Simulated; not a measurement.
A starting guess for Ge:

```yaml
crystal:
  lattice:
    - [0.00000, 2.83000, 2.83000]
    - [2.83000, 0.00000, 2.83000]
    - [2.83000, 2.83000, 0.00000]
  atoms:
    - { symbol: Ge, position: [0.50000, 0.50000, 0.50000] }
    - { symbol: Ge, position: [0.75000, 0.75000, 0.75000] }
```

Task: What pressure does DFT-PBE+D3(BJ) with PAW potentials find here?

Result: 1.4 GPa.

Task: Cell and atoms are relaxed under the start's symmetry. What changes?

Result: The volume grows by 2.2 % and the energy changes by -2 meV/atom; space group Fd-3m. Structure at the end of this first relaxation, on a coarse k-mesh:
```yaml
crystal:
  lattice:
    - [0.00000, 2.85036, 2.85036]
    - [2.85036, 0.00000, 2.85036]
    - [2.85036, 2.85036, 0.00000]
  atoms:
    - { symbol: Ge, position: [0.50000, 0.50000, 0.50000] }
    - { symbol: Ge, position: [0.75000, 0.75000, 0.75000] }
```

The PBE+D3(BJ) relaxation kept the symmetry of its start.

Potentials: the later of the program's two PAW sets.
